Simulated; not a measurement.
BC₂:
```
BC2
1.0
    3.72365     0.00000     0.00000
    0.00000     3.72365     0.00000
    0.00000     0.00000    29.00000
B C
2 4
Direct
  0.00000   0.00000   0.50000
  0.50000   0.50000   0.50000
  0.12360   0.62360   0.52720
  0.87640   0.37640   0.52720
  0.62360   0.87640   0.47280
  0.37640   0.12360   0.47280
```
Free-standing layer in the xy plane with vacuum along z and no interaction between images.

Relaxed with r²SCAN+D4.

Task: All from r²SCAN+D4 in a plane-wave PAW code, unless another level is named. Give the electronic character.

Result: metallic.

Task: Give the work function.

Result: 6.41 eV.

Space group P-42_1m (buckled pentagonal (penta-graphene)-type). The layer was typed in or built on a layer type; whether it exists free-standing was not checked. The cell was relaxed with r²SCAN+D4 under the symmetry of its start; its stability against distortions is not shown here.

Potentials: the later of the program's two PAW sets.
